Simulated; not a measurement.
V$_{3}$Au:
```xyz
8
Lattice="4.8086 0.0000 0.0000 0.0000 4.8086 0.0000 0.0000 0.0000 4.8086" Properties=species:S:1:pos:R:3 pbc="T T T"
V      2.4043     1.2022     0.0000
V      2.4043     3.6065     0.0000
V      1.2022     0.0000     2.4043
V      3.6065     0.0000     2.4043
V      0.0000     2.4043     1.2022
V      0.0000     2.4043     3.6065
Au     2.4043     2.4043     2.4043
Au     0.0000     0.0000     0.0000
```
The run is spin-polarised; the order is ferromagnetic, with small parallel moments on the V atoms (about 0.2 μB each).

Relaxed with PBEsol. Special points in fractions of this cell's reciprocal vectors: Γ (0.000, 0.000, 0.000); X (0.000, 0.500, 0.000); M (0.500, 0.500, 0.000); R (0.500, 0.500, 0.500).

List the band energies nearest the Fermi level at these points for plane-wave PAW PBEsol.

In eV from the Fermi level; about four levels below and three above (degenerate sets whole), none deeper than 8.9 eV; points with the same levels are listed once.

```tsv
k	below	above
Γ ↑	-1.62 -1.62 -1.43 -0.04 -0.04	0.18 0.18 0.18
X ↑	-0.36 -0.36 -0.15 -0.15	0.16 0.16 1.26 1.26
M ↑	-1.07 -1.07 -0.23 -0.10 -0.10	0.52 0.52 0.60
R ↑	-1.03 -1.03 -1.03 -1.03 -1.03 -1.03	0.45 0.45 0.45 0.45 0.45 0.45
Γ ↓	-1.62 -1.62 -1.62 -1.52 -1.52 -1.26	0.10 0.10 0.35 0.35 0.35
X ↓	-0.20 -0.20 -0.01 -0.01	0.27 0.27 1.39 1.39
M ↓	-1.07 -0.97 -0.97 -0.08	0.05 0.05 0.64 0.64
R ↓	-0.90 -0.90 -0.90 -0.90 -0.90 -0.90	0.56 0.56 0.56 0.56 0.56 0.56
```

Space group Pm-3n (A15 (Cr3Si type)). The workflow started from a Materials Project entry (that database holds measured and hypothetical structures alike); the Crystallography Open Database copy checked does not list it. COD files the formula under space group No. 221. Its standing as an ambient phase is unchecked. Symmetry was held in the PBEsol relaxation; whether a distortion lowers the energy is not shown. Spin order of the final state: ferromagnetic, the only order run, not a proven ground state. The moment, and with it the splitting between ↑ and ↓ levels, is not converged: 1.15 μB per cell here (9×9×9 mesh, 0.1 eV Gaussian smearing), but 1.84 μB with a 7×7×7 mesh and 0.05 eV. Scalar-relativistic: spin–orbit coupling is off unless named, which matters more the heavier the elements.

Potentials: the later of the program's two PAW sets.
